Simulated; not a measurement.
IrO2:
```
CELL_PARAMETERS angstrom
      1.48399     0.85678     5.10946
     -1.48399     0.85678     5.10946
      0.00000    -1.71356     5.10946
ATOMIC_POSITIONS crystal
  Ir 0.99593 0.99593 0.99593
  O  0.25627 0.25627 0.25627
  O  0.41450 0.41450 0.41450
```

Relaxed with PBE. Special points in fractions of this cell's reciprocal vectors: Γ (0.000, 0.000, 0.000); T (0.500, 0.500, 0.500); H2 (0.815, 0.185, 0.500); H0 (0.500, -0.185, 0.185); L (0.500, 0.000, 0.000); S0 (0.343, -0.343, 0.000); S2 (0.657, 0.000, 0.343); F (0.500, 0.000, 0.500).

List the band energies nearest the Fermi level at these points for PBE in a plane-wave PAW code.

In eV from the Fermi level; about four levels below and three above (degenerate sets whole), none deeper than 8.9 eV; … stands for higher levels left out; points with the same levels are listed once.

| k | below | above |
|---|---|---|
| Γ | -2.51 -1.54 -0.05 -0.05 | 0.35 0.35 … |
| T | -3.63 -1.34 -0.02 -0.02 | 0.31 0.31 … |
| H2 | -4.53 -3.87 -3.29 -1.82 | 0.60 0.89 2.08 |
| L | -3.24 -2.72 -0.68 -0.53 | 0.87 1.75 … |
| S0 | -4.45 -3.93 -3.28 -1.86 | 0.63 0.90 2.07 |
| F | -3.49 -2.69 -0.68 -0.56 | 0.72 1.83 … |

Space group R3m. The cell is a constructed one: a structure type filled with these elements; neither database checked (COD, Materials Project) lists it. It is not the phase usual at ambient conditions (space group No. 136). The cell was relaxed with PBE under the symmetry of its start; whether a distortion lowers the energy is not shown. No spin polarisation was allowed. A crystal of weakly bound layers computed without a dispersion correction: the cell and the soft elastic constants depend strongly on that. With an odd number of electrons in the cell and no spin polarisation, the count alone makes it a metal. Spin–orbit coupling is left out wherever it is not named.

Potentials: the later of the program's two PAW sets.
